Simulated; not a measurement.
Values for one crystal, relaxed and computed with plane-wave PAW r²SCAN; other levels are named.

```yaml
volume_per_atom: 15.32 Å³
electronic_character: metallic (no gap)
Formation energy from the elements (no fitted shifts): -0.79 eV/atom
Density of states at the Fermi level: 0.54 states/eV per atom (mean over ±0.08 eV)
```

### Question
Which of these materials gives this?
(A) Fe2CoO4, spinel
(B) CeFeSi, P4/nmm (Ce on 2c, Fe on 2a, Si on 2c)
(C) EuFe2P2, I4/mmm (Eu on 2a, Fe on 4d, P on 4e)
(D) YbSi2Au2, I4/mmm (Au on 4d, Yb on 2a, Si on 4e)

### Answer
C, EuFe2P2, I4/mmm (Eu on 2a, Fe on 4d, P on 4e)

The first step of the workflow began from a Materials Project structure, measured or hypothetical; the Crystallography Open Database copy checked does not list it. Its standing as an ambient phase is unchecked. The r²SCAN relaxation kept the symmetry of its start; its stability against distortions is not shown here. Spin order of the final state: ferromagnetic, the only order run, not a proven ground state. The 4f shell is in the valence, and the state reached may lie above the lowest one. Other orbital occupations within this spin state were not tried. No Hubbard U is applied. The references are the lowest solids computed at this level, not always the standard phases. Spin–orbit coupling is left out wherever it is not named.

Potentials: the later of the program's two PAW sets.
